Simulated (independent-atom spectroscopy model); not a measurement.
## X-ray reflectivity of ZnSe / InP

Calculated: specular X-ray reflectivity by Parratt recursion with Névot-Croce roughness and Henke factors; no beam divergence or background; θ is the grazing angle of incidence, not 2θ. Photon energy 10000 eV; layers from the top.

| layer | density (g/cm³) | thickness (nm) | roughness of its top (nm) |
| --- | --- | --- | --- |
| ZnSe | 5.07 | 3.65 | 0.78 |
| InP | 4.81 | substrate | 0.95 |

| θ (°) | log₁₀ R |
| --- | --- |
| 0.1 | -0.03 |
| 0.15 | -0.05 |
| 0.2 | -0.09 |
| 0.25 | -0.55 |
| 0.3 | -1.27 |
| 0.35 | -1.70 |
| 0.4 | -2.03 |
| 0.45 | -2.31 |
| 0.5 | -2.56 |
| 0.55 | -2.79 |
| 0.6 | -2.99 |
| 0.65 | -3.19 |
| 0.7 | -3.38 |
| 0.75 | -3.57 |
| 0.8 | -3.75 |
| 0.85 | -3.93 |
| 0.9 | -4.10 |
| 0.95 | -4.28 |
| 1 | -4.46 |
| 1.05 | -4.63 |
| 1.1 | -4.81 |
| 1.15 | -4.98 |
| 1.2 | -5.16 |
| 1.25 | -5.33 |
| 1.3 | -5.51 |
| 1.35 | -5.68 |
| 1.4 | -5.86 |
| 1.45 | -6.03 |
| 1.5 | -6.21 |
| 1.55 | -6.40 |
| 1.6 | -6.58 |
| 1.65 | -6.77 |
| 1.7 | -6.96 |
| 1.75 | -7.15 |
| 1.8 | -7.35 |
| 1.85 | -7.55 |
| 1.9 | -7.75 |
| 1.95 | -7.95 |
| 2 | -8.16 |
| 2.05 | -8.37 |
| 2.1 | -8.59 |
| 2.15 | -8.81 |

The reflectivity stays below one half from 0.25° on. Away from its ends the grid shows no minima deeper than 0.02 in log₁₀ R, and log₁₀ R is -8.8 at 2.15°.
